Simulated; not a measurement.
Consider the following.

MgO:
```
MgO
1.0
    2.63352     0.00000     0.00000
    0.00000     2.63352     0.00000
    0.00000     0.00000     2.63352
Mg O
1 1
Direct
  0.00000   0.00000   0.00000
  0.50000   0.50000   0.50000
```

This is the PBEsol-relaxed structure.

All from the unnamed program at the PBEsol level (PAW), unless another level is named. Predict the highest zone-centre frequency (without LO–TO term).

128 cm⁻¹.

What about the bulk modulus (Birch–Murnaghan fit)?

147 GPa.

Space group Pm-3m (CsCl type). This is a known high-pressure phase of the composition, computed here at zero pressure and temperature. The PBEsol relaxation kept the symmetry of its start. At this level the phase is dynamically unstable (imaginary phonons).

Potentials: the earlier of the program's two PAW sets. The files were generated under PBE; for other functionals the program regenerates the frozen cores, and for LDA and PBEsol the local potential too.
